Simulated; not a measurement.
Question: AlCr2C in space group P6_3/mmc (No. 194; Al on 2d, Cr on 4f, C on 2a) is relaxed with PBEsol (plane waves, PAW). What lattice parameters of the conventional cell result?

Answer: a = 2.813 Å, c = 12.595 Å.

Question: Give the free coordinates with the occupied sites.

Answer: In one choice of origin and axes:

| atom | site | symmetry | x | y | z |
|---|---|---|---|---|---|
| Al | 2d | -6m2 | 0.6667 | 0.3333 | 0.2500 |
| Cr | 4f | 3m. | 0.3333 | 0.6667 | 0.0843 |
| C | 2a | -3m. | 0.0000 | 0.0000 | 0.0000 |

Question: Is it a metal or does it have a gap at this level?

Answer: No gap at this level.

Symmetry was held in the PBEsol relaxation. No spin polarisation was allowed.

Potentials: the earlier of the program's two PAW sets. The files were generated under PBE; for other functionals the program regenerates the frozen cores, and for LDA and PBEsol the local potential too.
